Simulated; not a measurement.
CsCl:
```yaml
crystal:
  lattice:
    - [0.00000, 3.36838, 3.36838]
    - [3.36838, 0.00000, 3.36838]
    - [3.36838, 3.36838, 0.00000]
  atoms:
    - { symbol: Cs, position: [0.00000, 0.00000, 0.00000] }
    - { symbol: Cl, position: [0.50000, 0.50000, 0.50000] }
```

Relaxed with LDA.

**Question.** Decompose the optical modes at the zone centre into irreducible representations, and say which are infrared and Raman allowed.

**Answer.** Point group m-3m: Γ_opt = T1u. Infrared: T1u. Raman: none.

**Question.** Assign frequencies (DFPT, LDA (plane waves, PAW); without the LO–TO term).

**Answer.** T1u 114 cm⁻¹.

Space group Fm-3m (rock salt). The first step of the workflow began from a Materials Project structure, measured or hypothetical; the Crystallography Open Database files this formula in space group No. 225, but the cells were not matched. It is not the phase usual at ambient conditions (space group No. 221). The LDA relaxation kept the symmetry of its start; phonons on a q-mesh show no instability. Spin–orbit coupling is left out wherever it is not named.

Potentials: the later of the program's two PAW sets.
